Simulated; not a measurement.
The slice is one period of a (1 -1 0 0) plane through atoms; its size isn't given.

Computed with r2SCAN (plane waves to 500 eV, PAW, scalar-relativistic). These are valence fields of a PAW run, semicore shells included where kept as valence: close to a nucleus they are smooth pseudo fields.

```
|986432111123468|
|765321100112356|
|443321000012334|
|333210000001233|
|333211000011233|
|444321000012344|
|665421100112456|
|766432111123466|
|776532211223567|
|776432222223467|
|665432222223456|
|544322222222344|
|333222222222233|
|222111222211122|
|111011111111011|
|000000111100000|
|000001111110000|
|000011111111000|
|111111222211111|
|332222222222223|
|543322233222334|
|765432233223456|
|986432222223468|
|997532222223579|
```
Scale: ten equal steps from -1.33 (start of '0') to 1.67 (end of '9'), in the order '0123456789'. Values: log₁₀ of the valence density in e/Å³. The map has 15 points along u (one character each, u = 0 at the left) and 24 along v (v = 0 in the bottom row). The scale is logarithmic, as a density can span decades between atoms and voids.

```
|xxxx  ........::::........  xx|
|      ....................    |
|  ........            ........|
|..........            ........|
|++====--::..        ..::--====|
|@@@@@@##==::        ::==##@@@@|
|@@@@@@@@**--..    ..--**@@@@@@|
|xxxx@@@@##==..    ..==##@@@@xx|
|xxxx@@@@%%--........--%%@@@@xx|
|xxxx@@@@##::........::##@@@@xx|
|%%@@@@@@++............++@@@@@@|
|@@@@@@##--............--##@@@@|
|%%%%##==::....::::....::==##%%|
|++++--::................::--++|
|......      ........      ....|
|            ........          |
|          ............        |
|        ..::--====--::..      |
|..........--++++++++--........|
|::::......==**####**==......::|
|..........--**####**--........|
|      ....::++####++::....    |
|xxxx  ......==****==......  xx|
|xxxx    ....::====::....    xx|
```
Scale: ten equal steps from 0.01 (start of ' ') to 0.82 (end of '@'), in the order ' .:-=+*#%@'. Values: electron localisation function (ELF). The map has 15 points along u (two characters each, u = 0 at the left) and 24 along v (v = 0 in the bottom row). Points within 0.4 Å of a nucleus are blanked (x), as the pseudised field means little there.

Q: Which relaxed crystal do these maps come from?
A) CdS (wurtzite)
B) ZnO (wurtzite)
C) hypothetical SiGe (wurtzite)

A: B, ZnO (wurtzite). Atoms on the slice: Zn at (0.00, 0.00); O at (0.00, 0.62)

All were relaxed with their symmetry unable to fall. SiGe was placed on the wurtzite prototype; in this space group it isn't among the measured cells at hand, so it is a hypothetical phase, unless it forms under other conditions.
